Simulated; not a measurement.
Input:

Input:
```yaml
crystal:
  lattice:
    - [3.165030681, 10.1899848753, 0.0]
    - [-3.165030681, 10.1899848753, 0.0]
    - [-3.1650248929, 0.0, 4.3507644888]
  atoms:
    - { symbol: V, position: [0.7804030237, 0.3702380896, 0.1927545946] }
    - { symbol: V, position: [0.1870071606, 0.1623508365, 0.8072457425] }
    - { symbol: V, position: [0.8376491635, 0.8129928394, 0.3072457425] }
    - { symbol: V, position: [0.6297619104, 0.2195969763, 0.6927545946] }
    - { symbol: Cu, position: [0.296596898, 0.781136606, 0.2573171131] }
    - { symbol: Cu, position: [0.7115455339, 0.7107208067, 0.742682001] }
    - { symbol: Cu, position: [0.2892791933, 0.2884544661, 0.242682001] }
    - { symbol: Cu, position: [0.218863394, 0.703403102, 0.7573171131] }
    - { symbol: O, position: [0.9005868139, 0.349412182, 0.5000014831] }
    - { symbol: O, position: [0.650587818, 0.0994131861, 0.0000014831] }
    - { symbol: O, position: [0.0201410119, 0.0534611352, 0.3001732256] }
    - { symbol: O, position: [0.3963640533, 0.0300330346, 0.6998246759] }
    - { symbol: O, position: [0.9699669654, 0.6036359467, 0.1998246759] }
    - { symbol: O, position: [0.9465388648, 0.9798589881, 0.8001732256] }
    - { symbol: O, position: [0.4826311549, 0.5521829667, 0.1140085576] }
    - { symbol: O, position: [0.0838073216, 0.3813780071, 0.8859903669] }
    - { symbol: O, position: [0.6186219929, 0.9161926784, 0.3859903669] }
    - { symbol: O, position: [0.4478170333, 0.5173688451, 0.6140085576] }
    - { symbol: O, position: [0.4762228995, 0.2739253297, 0.3964140297] }
    - { symbol: O, position: [0.0796623849, 0.6701892623, 0.60358821] }
    - { symbol: O, position: [0.3298107377, 0.9203376151, 0.10358821] }
    - { symbol: O, position: [0.7260746703, 0.5237771005, 0.8964140297] }
kpoints:
  mp_grid: { grid: [6, 6, 7] }
  band_path:
    path:
      - [[0.0, 0.0, 0.0], [0.5, 0.5, 0.0], [0.5, 0.5, 0.5], [0.0, 0.0, 0.5], [0.0, 0.0, 0.0]]  # Γ-Y-M-A-Γ
      - [[0.0, 0.5, 0.5], [0.0, 0.0, 0.0], [0.0, 0.5, 0.0]]  # L_2-Γ-V_2
      - [VBM, CBM]
    npoints: 10
basis: { xc_grid: 2 }
hamiltonian:
  xc: pbesol
  pseudopotentials: { kind: paw }
magnetization: { spin_polarized: true }
scf:
  n_extra_bands: 42
  convergence: { dr2_threshold: 0.0000000001 }
  occupations: { method: gaussian, width: 0.02 }
checkpoint: { write: static.run }
output:
  forces: true
  stress: true
  eigenvalues: true
  cutoff_correction: 700 eV
  dos:
    e_range: [-15.0, 12.0]
    de: 0.05
    nscf_kmesh: { grid: [9, 9, 10] }
    projected: { site_lists: { cell: [Cu, O, V] } }
```

Output (shortened):

```
Pseudopotential: V, paw, valence charge 13
Pseudopotential: Cu, paw, valence charge 19
Pseudopotential: O, paw, valence charge 6
Functional definition: PBEsol
Crystal: 22 atoms, lattice volume = 280.638 Å³
Basis set: ecut = 420 eV, 5495 PW (Γ), exchange–correlation on 144×144×72 points (8 copies of the dense FFT grid, shifted against one another)
Bands: 148, of which v1, the nominal top of the filled ones, is band 106 counted from 1 (105 counted from 0)
Symmetry: 2 space group operations
Space group: Cc (ITA 9), of the structure as read, at distance tolerance 6.5e-5 Å
k-points: 76 of 252 (time reversal used)
Starting magnetic order: altermagnet, d-wave, planar spin-momentum locking; spin-degenerate planes through Γ normal to [1 -1 0], [1 -1 2] of the run's lattice
SCF iter   1: F=—  HF=-45745.013038 eV  |F-HF|=—  |Δ(HF+E_count)|=         —  Δρ=6.45e-2 (↑6.45e-2 ↓6.45e-2)  dr2=6.10e1  dr2_m=1.77e-1  M=-0.002 μB ∫|m|=0.477 μB  β_m=0.30  ethr=3.10e-3  ⟨swp⟩=5.6  Hψ=81142  notcnv=0  defer=1610
Mixer restart at iter 1: flushing history
preconditioner: auto → Kerker (q_TF=auto, 2.604 Å⁻¹)
spin=Collinear: Kerker preconditioning applied to the charge; magnetization (m = ρ↑ − ρ↓) channel mixes plain (no charge-response kernel on spin).
SCF iter   2: F=—  HF=-45734.364523 eV  |F-HF|=—  |Δ(HF+E_count)|=    1.06e1  Δρ=2.25e-2 (↑2.25e-2 ↓2.25e-2)  dr2=5.02e0  dr2_m=1.02e-1  M=0.016 μB ∫|m|=0.392 μB  β_m=0.32  ethr=3.10e-3  ⟨swp⟩=3.0  Hψ=40532  notcnv=0  defer=5498
SCF iter   3: F=—  HF=-45739.621867 eV  |F-HF|=—  |Δ(HF+E_count)|=    5.26e0  Δρ=1.86e-2 (↑1.86e-2 ↓1.85e-2)  dr2=2.74e0  dr2_m=5.17e-2  M=0.006 μB ∫|m|=0.364 μB  β_m=0.66  ethr=2.37e-3  ⟨swp⟩=2.0  Hψ=23346  notcnv=0  defer=5498
SCF iter   4: F=—  HF=-45747.659153 eV  |F-HF|=—  |Δ(HF+E_count)|=    8.04e0  Δρ=1.85e-2 (↑1.73e-2 ↓1.85e-2)  dr2=3.55e0  dr2_m=2.18e-2  M=0.092 μB ∫|m|=0.488 μB  β_m=0.78  ethr=1.29e-3  ⟨swp⟩=2.0  Hψ=35425  notcnv=0  defer=5498
SCF iter   5: F=—  HF=-45750.969258 eV  |F-HF|=—  |Δ(HF+E_count)|=    3.31e0  Δρ=5.93e-2 (↑5.42e-2 ↓5.93e-2)  dr2=3.80e1  dr2_m=2.98e-2  M=0.000 μB ∫|m|=0.144 μB  β_m=0.52  ethr=1.29e-3  ⟨swp⟩=3.0  Hψ=39438  notcnv=0  defer=5498  recentre
SCF iter   6: F=—  HF=-45749.768323 eV  |F-HF|=—  |Δ(HF+E_count)|=    1.20e0  Δρ=3.94e-2 (↑3.69e-2 ↓3.94e-2)  dr2=1.83e1  dr2_m=6.05e-3  M=0.086 μB ∫|m|=0.441 μB  β_m=0.36  ethr=1.29e-3  ⟨swp⟩=2.0  Hψ=42974  notcnv=0  defer=5514
SCF iter   7: F=—  HF=-45749.016084 eV  |F-HF|=—  |Δ(HF+E_count)|=   7.52e-1  Δρ=1.01e-2 (↑1.01e-2 ↓6.14e-3)  dr2=5.24e-1  dr2_m=4.33e-2  M=0.011 μB ∫|m|=0.760 μB  β_m=0.39  ethr=1.29e-3  ⟨swp⟩=2.0  Hψ=26641  notcnv=0  defer=5514
SCF iter   8: F=—  HF=-45749.175868 eV  |F-HF|=—  |Δ(HF+E_count)|=   1.60e-1  Δρ=6.90e-3 (↑6.90e-3 ↓5.31e-3)  dr2=1.03e-1  dr2_m=7.19e-2  M=0.057 μB ∫|m|=1.017 μB  β_m=0.70  ethr=2.47e-4  ⟨swp⟩=2.1  Hψ=26961  notcnv=0  defer=5437
Mixer restart at iter 9: flushing history
SCF iter  34: F=-45749.500890 eV  HF=-45749.500890 eV  |F-HF|=5.82e-11  |Δ(HF+E_count)|=  1.46e-11  Δρ=7.47e-8 (↑6.36e-8 ↓7.47e-8)  dr2=5.53e-11  dr2_m=6.64e-13  M=0.000 μB ∫|m|=3.545 μB  ethr=1.00e-12  ⟨swp⟩=9.8  Hψ=98331  notcnv=0
SCF 1 converged in 34 iterations: F = -45749.500890 eV  dr2 = 5.53e-11
NSCF: frozen V_eff on 68 k-points
NSCF: frozen V_eff on 68 k-points
NSCF: frozen V_eff on 68 k-points
NSCF: frozen V_eff on 68 k-points
NSCF: frozen V_eff on 68 k-points
NSCF: frozen V_eff on 46 k-points
NSCF: frozen V_eff on 16 k-points
NSCF: frozen V_eff on 48 k-points
NSCF: frozen V_eff on 16 k-points
NSCF: frozen V_eff on 18 k-points
NSCF: frozen V_eff on 14 k-points
NSCF: frozen V_eff on 73 k-points
NSCF: frozen V_eff on 230 k-points
SCF converged after 34 iterations
Magnetization: 0.0000 μB (106.0000 up, 106.0000 down)
Absolute magnetization: 3.5539 μB (∫|ρ↑−ρ↓|, with the PAW one-centre terms)
Spin contamination: 1.7777 ħ² per cell (⟨S²⟩ above its minimum at these occupations)
Per-site moments (μB) at R_I (Å): [(-0.0014197941555522324, 0.6856385112482009), (0.0014210804474888749, 0.6856390566170697), (0.001421080447489003, 0.6856390566170693), (-0.0014197941555521994, 0.6856385112482006), (-0.5361087210132253, 0.7764399120125886), …
Free energy (F): -45749.500890 eV
Harris-Foulkes:  -45749.500890 eV  (|F-HF|=5.82e-11)
Internal energy: -45749.500890 eV  (E = F + TS)
E sigma→0 (E₀):  -45749.500890 eV
Estimated correction to a cutoff of 700 eV: -0.116701 eV
Fermi energy:    6.468421 eV
--- Per-component energies (eV) ---
  E_band       = -3539.279518
  E_kinetic    = 4960.822548
  E_local      = -34329.266397  (includes V_loc(G=0)·N_el)
  E_nonlocal   = 2043.287038
  E_hartree    = 14615.905489
  E_xc         = -1877.563389
  E_vxc        = -2407.607679  (∫ρ·V_xc dr)
  E_paw        = -12957.257559  (= ΣΔE_a)
  E_vpaw       = -3038.362745  (= ΣTr[D̂ρ^β])
  E_aug_tail   = 0.035976  (compensation charges beyond the density's cutoff)
  E_ewald      = -18207.382152
  E_core_change = 1.917556  (= ΣΔE_core)
  E_smearing   =  0.000000  (= −TS)
  E_closure    =  0.000000  (closes the sum)
  Σ components = -45749.500890   (vs F -45749.500890, Δ=0.00e0)
  [band-id]    e_kinetic+e_local+e_nonlocal+2·e_hartree+e_vxc+e_vpaw+e_augmentation_tail = -3539.280280   (vs E_band -3539.279518, Δ=-7.62e-4)
--- Forces (eV/Å), atoms counted from 1 ---
  atom   1  V      0.00123784    -0.00090162    -0.00080042
  atom   2  V      0.00122005     0.00091505     0.00082499
  atom   3  V      0.00122005    -0.00091505     0.00082499
  atom   4  V      0.00123784     0.00090162    -0.00080042
  atom   5  Cu    -0.00041438     0.00035813    -0.00023745
  atom   6  Cu    -0.00041237    -0.00036358     0.00023034
  atom   7  Cu    -0.00041237     0.00036358     0.00023034
  atom   8  Cu    -0.00041438    -0.00035813    -0.00023745
  atom   9  O     -0.00110799     0.00000999     0.00002173
  atom  10  O     -0.00110799    -0.00000999     0.00002173
  atom  11  O      0.00077401     0.00001086     0.00025794
  atom  12  O      0.00076813    -0.00002248    -0.00026709
  atom  13  O      0.00076813     0.00002248    -0.00026709
  atom  14  O      0.00077401    -0.00001086     0.00025794
  atom  15  O     -0.00068255     0.00027133    -0.00011868
  atom  16  O     -0.00064743    -0.00025793     0.00013241
  atom  17  O     -0.00064743     0.00025793     0.00013241
  atom  18  O     -0.00068255    -0.00027133    -0.00011868
  atom  19  O     -0.00035892    -0.00110264    -0.00074545
  atom  20  O     -0.00037689     0.00103516     0.00070096
  atom  21  O     -0.00037689    -0.00103516     0.00070096
  atom  22  O     -0.00035892     0.00110264    -0.00074545
  max |Σ_I F_I| component: 1.45e-6 eV/Å
--- Stress (GPa, compression-positive) ---
       -0.002917       0.000000      -0.000020
        0.000000      -0.000693       0.000000
       -0.000020       0.000000      -0.011526
  P = ⅓ Tr σ = -0.0050 GPa (-0.050 kbar)
--- Band table (eV; the first three rows and the last of 152) ---
  k-point 0 ↑: bands = ["-106.0037", "-106.0036", "-105.2869", "-105.2867", "-63.9645", "-63.9629", "-63.7720", "-63.7720", "-63.0169", "-63.0149", "-62.9421", "-62.9419", "-62.7947", "-62.7943", "-62.4915", "-62.4911", "-58.1887", "-58.1886", "-58.1849", …
  k-point 1 ↑: bands = ["-106.0037", "-106.0036", "-105.2868", "-105.2867", "-63.9645", "-63.9630", "-63.7720", "-63.7720", "-63.0168", "-63.0150", "-62.9421", "-62.9419", "-62.7947", "-62.7943", "-62.4915", "-62.4911", "-58.1887", "-58.1886", "-58.1849", …
  k-point 2 ↑: bands = ["-106.0037", "-106.0036", "-105.2868", "-105.2867", "-63.9642", "-63.9632", "-63.7720", "-63.7720", "-63.0165", "-63.0153", "-62.9421", "-62.9420", "-62.7947", "-62.7944", "-62.4914", "-62.4912", "-58.1886", "-58.1885", "-58.1849", …
  k-point 75 ↓: bands = ["-106.0037", "-106.0036", "-105.2868", "-105.2868", "-63.9639", "-63.9635", "-63.7720", "-63.7720", "-63.0161", "-63.0157", "-62.9420", "-62.9420", "-62.7946", "-62.7944", "-62.4914", "-62.4913", "-58.1886", "-58.1885", "-58.1849", …
```

Cost: roughly 2.4 core-hours on shared cores.

Space group Fdd2. The first step of the workflow began from a Materials Project structure, measured or hypothetical; the Crystallography Open Database files this formula in space group No. 43, but the cells were not matched. Whether it is the stable phase at ambient conditions was not checked. The cell was relaxed with PBEsol under the symmetry of its start, as lowered by the spin order; whether a distortion lowers the energy is not shown. The run started spin-polarised, from site moments left out of the input above. The final state is antiferromagnetic, chosen from 2 collinear starts compared on coarse meshes (ties went to the first, and starts can fall back to one state), not a proven ground state. No Hubbard U is applied. Point labels and valley counts follow the cell and symmetry of the run, lower than the named group.

Potentials: the later of the program's two PAW sets.

The program is a plane-wave DFT code.
